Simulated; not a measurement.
Consider the following.

AlRu:
```xyz
2
Lattice="0.0000 2.4689 2.4689 2.4689 0.0000 2.4689 2.4689 2.4689 0.0000" Properties=species:S:1:pos:R:3 pbc="T T T"
Ru     0.0000     0.0000     0.0000
Al     2.4689     2.4689     2.4689
```

This is the r²SCAN-relaxed structure.

**Question.** All from r²SCAN in a plane-wave PAW code, unless another level is named. Predict the bulk modulus (Birch–Murnaghan fit).

**Answer.** 155 GPa.

**Question.** And the elastic constants (relaxed ions, GPa)?

**Answer.** C11 = 336, C12 = 63.7, C44 = -80.5.

Space group Fm-3m (rock salt). The start of the workflow was typed in or built on a structure type; neither database checked (COD, Materials Project) lists it. COD files the formula under space group No. 221, so this cell is another polymorph or a model. The cell was relaxed with r²SCAN under the symmetry of its start. At this level the phase is mechanically unstable. The run is not spin-polarised. Its formation energy is also positive at this level, and with C44 negative the cell is not even metastable: it is a hypothetical structure held by symmetry. As this level gives no gap, shear constants depend on the k-mesh and smearing (Fermi–Dirac, 0.1 eV here).

Potentials: the later of the program's two PAW sets.
